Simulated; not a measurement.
# SiS2 with an S vacancy: Gradients and hyperfine constants around a point defect

Defect: an S vacancy, cell charge +1, 23 atoms; a supercell of SiS2 (space group P2_1/c) built from a computed structure from the Materials Project (it need not be an observed phase), with the ions relaxed around the defect (PBE).

```yaml
crystal:
  lattice:
    - [-1.42981, 7.94686, 5.70307]
    - [4.99417, 0.00000, 5.70307]
    - [6.42398, 7.94686, 0.00000]
  atoms:
    - { symbol: Si, position: [0.45396, 0.15096, 0.90464] }
    - { symbol: Si, position: [0.92521, 0.68319, 0.44533] }
    - { symbol: Si, position: [0.43032, 0.46334, 0.43001] }
    - { symbol: Si, position: [0.93281, 0.97135, 0.92748] }
    - { symbol: Si, position: [0.07304, 0.31706, 0.56270] }
    - { symbol: Si, position: [0.56914, 0.82376, 0.03830] }
    - { symbol: Si, position: [0.06146, 0.04015, 0.08188] }
    - { symbol: Si, position: [0.56913, 0.53954, 0.57183] }
    - { symbol: S, position: [0.95184, 0.55943, 0.66276] }
    - { symbol: S, position: [0.14427, 0.82226, 0.96251] }
    - { symbol: S, position: [0.66166, 0.34464, 0.42840] }
    - { symbol: S, position: [0.04534, 0.44131, 0.34577] }
    - { symbol: S, position: [0.57085, 0.90686, 0.80875] }
    - { symbol: S, position: [0.33761, 0.65750, 0.57351] }
    - { symbol: S, position: [0.85230, 0.19291, 0.04363] }
    - { symbol: S, position: [0.20913, 0.26987, 0.96930] }
    - { symbol: S, position: [0.68394, 0.79247, 0.47109] }
    - { symbol: S, position: [0.95951, 0.05700, 0.69023] }
    - { symbol: S, position: [0.42184, 0.60071, 0.19889] }
    - { symbol: S, position: [0.31561, 0.21013, 0.53167] }
    - { symbol: S, position: [0.77759, 0.74547, 0.07015] }
    - { symbol: S, position: [0.56943, 0.39924, 0.80570] }
    - { symbol: S, position: [0.03590, 0.94459, 0.32035] }
```

Atoms are numbered from 1 in the order listed; like atoms form one site, named after its first atom.

The vacancy sits at fractional position (0.4481, 0.0663, 0.1551).

Method: Kohn–Sham DFT, PBE, plane waves and PAW, scalar-relativistic, collinear spin, 420 eV cutoff, Γ-centred 3×3×3 k-points, Fermi–Dirac smearing 0.01 eV, cell charge +1. Start moments as typed (μB): 0.5 0 0 0 0 0.5 0 0 0 0 0 0 0 0 0 0 0 0 0 0 0 0 0 by atom.

C_Q = eQV_zz/h, which is 24.18 MHz for Q = 1 b and V_zz = 10²¹ V/m²; η = (V_xx − V_yy)/V_zz.

Moments used: Q(33S) = -69.40 mb. A dash for C_Q marks nuclei without such a moment.

A_iso = (2μ₀/3) g_e μB g_N μN ρ_s(0)/(2S h), the Fermi-contact part, from the all-electron spin density at the nucleus; none is given for heavy atoms that carry spin.

The last gradient column comes from a run on the pure host: its own cell of 12 atoms at the same lattice, PBE, 5×4×5 k-points, ions relaxed with PBE. Small differences can come from the two k-meshes.

Task: List the sites by distance from the defect with their parameters.

Result: The cell carries 1 unpaired electron (S = 1/2).

```csv
site,atoms alike,distance (Å),V_zz (10²¹ V/m²),η,C_Q (MHz),V_zz (η) in the pure host,m (μB),A_iso (MHz)
Si6,1,2.24,2.67,0.35,–,0.73 (0.58),0.05,-48.3 (29Si)
Si1,1,2.34,3.31,0.21,–,0.73 (0.58),0.05,-52.8 (29Si)
S22,1,3.25,-16.10,0.68,27.0,-14.17 (0.71),0.01,9.7 (33S)
S21,1,3.26,-12.85,0.87,21.6,-14.17 (0.71),0.05,1.1 (33S)
S16,1,3.39,-10.72,0.97,18.0,-14.17 (0.71),0.06,2.7 (33S)
S19,1,3.45,12.24,0.91,-20.5,-14.17 (0.71),0.05,1.6 (33S)
S13,1,3.66,-15.08,0.11,25.3,-13.39 (0.62),0.11,-6.3 (33S)
S23,1,3.77,-14.32,0.66,24.0,-14.17 (0.71),0.00,1.6 (33S)
S20,1,3.85,-14.01,0.69,23.5,-14.17 (0.71),0.00,0.6 (33S)
S15,1,3.87,-13.24,0.62,22.2,-13.39 (0.62),0.01,1.1 (33S)
S14,1,3.92,-13.29,0.66,22.3,-13.39 (0.62),0.01,1.0 (33S)
Si4,1,4.00,-1.47,0.94,–,0.73 (0.58),0.00,0.5 (29Si)
Si2,1,5.53,0.76,0.54,–,0.73 (0.58),0.00,1.4 (29Si)
S9,1,5.86,-13.19,0.61,22.1,-13.39 (0.62),0.00,0.3 (33S)
```

The nearest sites are listed, then the nearest (where missing) and the farthest of each element: 14 of 23 sites, with |V_zz| up to 14.63 on the others.

Against the pure host, among the host's own atoms, the gradient tensor moves most on S13 at 3.66 Å, by 5.79 along its most changed direction (V_zz from -13.39 to -15.08); on S9, the farthest listed (5.86 Å), it moves by 0.68. On Si6, S19 and Si4 the largest value lies along another axis than in the host, so the two V_zz can't be compared directly.

The defect repeats with the cell of 23 atoms, so it feels its images. Si2 and S9 lie about as near to a second image as to the first, so V_zz and η there (zeros too) aren't those beside a lone defect. A uniform background compensates the cell's charge. With a gap of 0.4 eV on this mesh, small gradients can still move by 0.1 × 10²¹ V/m² or more as the k-mesh gets denser. Where η is near 1 the sign of V_zz means little. Semilocal functionals spread defect spins too far and underestimate core polarisation.

Cost: of two timed runs behind this (inputs of 12 to 23 atoms), the shorter needed 94 s of wall time and the longer 6 min, on 1 to 4 threads of Arm Neoverse V1 or Arm Neoverse V2. Launch command of the longer: `dft run input.yaml --threads 4 --pin off --max-ram 8192MiB --backend cpu --events-out ev --progress --plain --runs-dir out`. The machines were shared, so the times are rough. The program was a development build.
